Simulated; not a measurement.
A starting guess for W:

```xyz
1
Lattice="-1.5775 1.5775 1.5775 1.5775 -1.5775 1.5775 1.5775 1.5775 -1.5775" Properties=species:S:1:pos:R:3 pbc="T T T"
W      0.0000     0.0000     0.0000
```

**Question.** What pressure does plane-wave PAW r²SCAN find here?

**Answer.** 4.3 GPa.

**Question.** Cell and atoms are relaxed under the start's symmetry. What changes?

**Answer.** The volume grows by 1.3 % and the energy changes by -3 meV/atom; space group Im-3m. Structure at the end of this first relaxation, on a 15×15×15 k-mesh:
```xyz
1
Lattice="-1.5843 1.5843 1.5843 1.5843 -1.5843 1.5843 1.5843 1.5843 -1.5843" Properties=species:S:1:pos:R:3 pbc="T T T"
W      0.0000     0.0000     0.0000
```

The r²SCAN relaxation kept the symmetry of its start. The run is not spin-polarised. Scalar-relativistic: spin–orbit coupling is off unless named, which matters more the heavier the elements.

Potentials: the later of the program's two PAW sets.
